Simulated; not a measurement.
Input:

PbS (rock salt), conventional cell a = 5.9027 Å, b = 5.9027 Å, c = 5.9027 Å, α = 90.00°, β = 90.00°, γ = 90.00°. The calculation uses the primitive cell of 2 atoms, to which meshes and values per cell refer.

This relaxed cell (volume V₀) is scaled evenly in all directions, its shape held. Symmetry pins the atoms to their sites.

Calculation: PBEsol (plane waves to 420 eV, PAW, scalar-relativistic). k mesh 10×10×10 (Γ-centred), Fermi-Dirac smearing 0.05 eV. E stands for the smeared free energy. Stress and pressure are positive under compression. PbS was relaxed with its symmetry unable to fall. Spin-orbit coupling is left out, though Pb is heavy. The PAW data are the program's earlier set. The relaxation of PbS began in Pnma and ended in this group. ΔE is measured from the relaxed starting cell.

The scan covers V/V₀ from 0.900 to 1.100 in 11 points.

**Question.** What is the fitted pressure derivative B₀′?

**Answer.** 4.2.

**Question.** What bulk modulus B₀ follows from a third-order Birch-Murnaghan fit?

**Answer.** 59.6 GPa.

(Under strain, the slope of the energy per volume gives the stress and its curvature an elastic modulus.)
